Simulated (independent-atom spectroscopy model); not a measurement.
Al₄Cu₁₅: neutron scattering length density

Material: Al₄Cu₁₅, density 7.33 g/cm³ (from a DFT-relaxed cell). Computed from tabulated neutron scattering lengths and cross sections; absorption goes as the wavelength, and magnetic scattering is left out.

Wavelength 4 Å.

- Scattering length density: 5.39 × 10⁻⁶ Å⁻²
- Critical q: 0.0165 Å⁻¹
- Absorption coefficient: 0.533 cm⁻¹
- Incoherent coefficient: 0.0345 cm⁻¹
- N × coherent cross section (no crystal structure): 0.492 cm⁻¹
- 1/e length, absorption and incoherent: 17.6 mm
- X-ray scattering length density at Cu Kα (rₑNΣf₁, Henke): 53.7 × 10⁻⁶ Å⁻²
